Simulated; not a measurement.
CrGe2N4:
```
CELL_PARAMETERS angstrom
      2.96399     0.00000     0.00000
     -1.48200     2.56689     0.00000
      0.00000     0.00000    41.00000
ATOMIC_POSITIONS crystal
  N  0.33333 0.66667 0.41083
  Ge 0.66667 0.33333 0.42682
  N  0.66667 0.33333 0.47261
  Cr 0.00000 0.00000 0.50000
  N  0.66667 0.33333 0.52739
  Ge 0.66667 0.33333 0.57318
  N  0.33333 0.66667 0.58917
```
Free-standing layer in the xy plane with vacuum along z and no interaction between images.

Relaxed with PBE.

### Question
All from plane-wave PAW PBE, unless another level is named. Give the highest zone-centre frequency.

### Answer
884 cm⁻¹.

### Question
And the dynamical stability at Γ?

### Answer
no clearly imaginary mode.

Space group P-6m2 (MA2Z4 (prismatic core, outer Z over the empty site)-type). The layer was typed in or built on a layer type; whether it exists free-standing was not checked. Symmetry was held in the PBE relaxation. The workflow began spin-polarised and lost its moments. The cell computed holds one magnetic atom, so no antiferromagnetic order was within reach.

Potentials: the later of the program's two PAW sets.
